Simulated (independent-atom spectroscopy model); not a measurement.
Simulated ion backscattering from a thin film (Rutherford cross sections with L'Ecuyer screening, mean atomic weights, no energy loss or resonances); ideal resolution, and atoms about as light as the ion give no peak. Conditions: 2 MeV ⁷Li ions, scattering angle 170°.

**Question.** Which composition gives this spectrum?

```csv
energy (keV),relative intensity
1288,18.1
1561,100.0
1693,100.0
```

In this model the signal per atom, relative to the largest, is 0.181 for the peak at 1288, 0.500 for the peak at 1561, 1.00 for the peak at 1693.

A. Er₂Cd₂Cu
B. ErCd₂Cu
C. Er₂CdCu₂
D. ErCdCu₄

**Answer.** B. Assignments: 1288 Cu, 1561 Cd, 1693 Er. Intensity over signal per atom gives Cu 18.1/0.181 ≈ 100, Cd 100.0/0.500 ≈ 200, Er 100.0/1.00 ≈ 100, in the ratio 1 : 2 : 1.
